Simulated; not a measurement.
In PBE+D3(BJ) in a plane-wave PAW code, C in the hexagonal phase (P6_3/mmc; C on 12j, C on 12j) relaxes to a = 6.873 Å, c = 6.727 Å. C on 12j has 3 nearest neighbours from 1.41 Å (trigonal planar).

The Kohn–Sham gap is 0.19 eV (smallest direct gap 0.20 eV). The valence maximum lies at M and the conduction minimum on the L–M line, 56 % of the way from L (6 equivalent valleys).

An equation-of-state fit gives a bulk modulus of 20.9 GPa.

The start of the workflow was typed in or built on a structure type. Its sites differ from those of the usual phase in this space group: another stacking or structure type. Symmetry was held in the PBE+D3(BJ) relaxation; whether a distortion lowers the energy is not shown.

Potentials: the later of the program's two PAW sets.
